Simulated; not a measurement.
CeO₂:
```
CeO2
1.0
    0.00000     2.73219     2.73219
    2.73219     0.00000     2.73219
    2.73219     2.73219     0.00000
Ce O
1 2
Direct
  0.00000   0.00000   0.00000
  0.25000   0.25000   0.25000
  0.75000   0.75000   0.75000
```

Relaxed with the unnamed program at the PBE level (PAW). Indices refer to the conventional cell of Fm-3m, a = b = c = 5.4644 Å, α = β = γ = 90.00°.

**Question.** Simulate the powder diffraction pattern (Cu Kα1, λ = 1.54056 Å; lines above 1 %) up to 2θ = 90°.

**Answer.** Simulated powder pattern, Cu Kα1, λ = 1.54056 Å (kinematic, ideal powder, no thermal factors, no anomalous dispersion; the 30 strongest lines at most, above 1 %, up to 2θ = 90°):

```json
[
 {"2θ (°)": "28.26", "d (Å)": "3.155", "I/Imax (%)": "100", "hkl": "(111)"},
 {"2θ (°)": "32.75", "d (Å)": "2.732", "I/Imax (%)": "29", "hkl": "(200)"},
 {"2θ (°)": "46.99", "d (Å)": "1.932", "I/Imax (%)": "55", "hkl": "(220)"},
 {"2θ (°)": "55.75", "d (Å)": "1.648", "I/Imax (%)": "44", "hkl": "(311)"},
 {"2θ (°)": "58.46", "d (Å)": "1.577", "I/Imax (%)": "8.2", "hkl": "(222)"},
 {"2θ (°)": "68.65", "d (Å)": "1.366", "I/Imax (%)": "8.2", "hkl": "(400)"},
 {"2θ (°)": "75.82", "d (Å)": "1.254", "I/Imax (%)": "18", "hkl": "(331)"},
 {"2θ (°)": "78.16", "d (Å)": "1.222", "I/Imax (%)": "11", "hkl": "(420)"},
 {"2θ (°)": "87.35", "d (Å)": "1.115", "I/Imax (%)": "17", "hkl": "(422)"}
]
```

Symmetry was held in the PBE relaxation. The run is not spin-polarised. The 4f shell is in the valence. No Hubbard U is applied. Scalar-relativistic: spin–orbit coupling is off unless named, which matters more the heavier the elements.

Potentials: the later of the program's two PAW sets.
